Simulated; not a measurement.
hypothetical Ag$_{2}$S (anti-fluorite)

```
CELL_PARAMETERS angstrom
      0.00000     3.04494     3.04494
      3.04494     0.00000     3.04494
      3.04494     3.04494     0.00000
ATOMIC_POSITIONS crystal
  S  0.00000 0.00000 0.00000
  Ag 0.25000 0.25000 0.25000
  Ag 0.75000 0.75000 0.75000
```

This relaxed cell (volume V₀) is scaled evenly in all directions, its shape held. Symmetry pins the atoms to their sites.

These are PBEsol (plane waves to 420 eV, PAW, scalar-relativistic) values and carry that method's errors. k mesh 14×14×14 (Γ-centred), Fermi-Dirac smearing 0.05 eV. Stress and pressure are positive under compression. Ag2S was placed on the fluorite prototype; in this space group it isn't among the measured cells at hand, so it is a hypothetical phase, unless it forms under other conditions; the measured ambient cells at hand have space group No. 14. Ag2S was relaxed with its symmetry unable to fall. At this level the bands of Ag2S touch or barely overlap.

At one point of the scan the stress tensor (GPa) is:

```
   -4.1      0.0      0.0
    0.0     -4.1      0.0
    0.0      0.0     -4.1
```

### Question
Which point is it?
A. V/V₀ = 1.020
B. V/V₀ = 1.040
C. V/V₀ = 1.100
D. V/V₀ = 1.060

### Answer
D, V/V₀ = 1.060

(A scan under strain: stresses follow from slopes of the energy per volume, elastic moduli from its curvatures.)
